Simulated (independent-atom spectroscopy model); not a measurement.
## CeO₂: X-ray fluorescence

Material: CeO₂, density 7.22 g/cm³ (nominal value). Simulated primary fluorescence of a thick homogeneous sample (Sherman equation, xraylib cascade cross sections); no secondary enhancement or detector response. Only a fixed set of main lines is modelled (Kα, Kβ; from Sc Lℓ, Lη, Lα, Lβ1-4,6,15, Lγ1-3; from Gd Mα and Mβ, which are rough), and Siegbahn partners within 80 eV are merged at their weighted mean. Lines under 1 keV or 0.3 % are left out.

Conditions: 17.479 keV photons, incidence 60°, take-off 40° from the surface.

| energy (keV) | assignment | relative intensity | depth (μm) |
| --- | --- | --- | --- |
| 4.289 | Ce Lℓ | 3.0 | 2.4 |
| 4.730 | Ce Lη | 1.5 | 3.0 |
| 4.838 | Ce Lα1,2 | 100.0 | 3.2 |
| 5.263 | Ce Lβ1 | 71.1 | 3.8 |
| 5.276 | Ce Lβ4 | 15.1 | 3.9 |
| 5.363 | Ce Lβ3 | 23.8 | 4.0 |
| 5.434 | Ce Lβ6 | 1.2 | 4.1 |
| 5.613 | Ce Lβ2,15 | 22.6 | 4.4 |
| 6.054 | Ce Lγ1 | 6.5 | 2.1 |
| 6.335 | Ce Lγ2,3 | 4.1 | 1.8 |

The depth is the 1/e sampling depth of each line in this geometry.

No peak is listed for O: its lines are not excited, lie outside the range or fall under the cut.
